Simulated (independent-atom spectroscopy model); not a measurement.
Calculated: angle-resolved photoelectron peak ratio of a uniform film on a substrate, with effective attenuation lengths from TPP-2M inelastic mean free paths (nominal band gaps) corrected for elastic scattering by the single-scattering albedo, Dirac-Hartree-Slater cross sections, magic-angle geometry in the dipole approximation. Angles are from the surface normal. Film Cu (8.31 g/cm³) on InP (4.81 g/cm³), photon energy 1486.7 eV, peaks Cu 2p3/2 (film) and In 3d5/2 (substrate).

Attenuation lengths: 0.775 nm for the film peak in the film, 1.31 nm for the substrate peak in the film and 1.98 nm in the substrate.

Task: The model is R = R∞·[1 − exp(−d/(L_f cos θ))]/exp(−d/(L_s cos θ)), with L_f and L_s the lengths of the film and substrate peaks in the film, and R∞ = 1.973 the ratio of the two bulk signals. How thick is the film?

```
emission angle (°)  film/substrate ratio
                 0                 0.909
                10                 0.924
                20                 0.971
                30                  1.06
                40                  1.21
                45                  1.32
                50                  1.46
                55                  1.66
```

Result: d = 0.34 nm. At normal emission 1 − exp(−d/L_f) = 0.355 and exp(−d/L_s) = 0.771, which gives R ≈ 0.909.
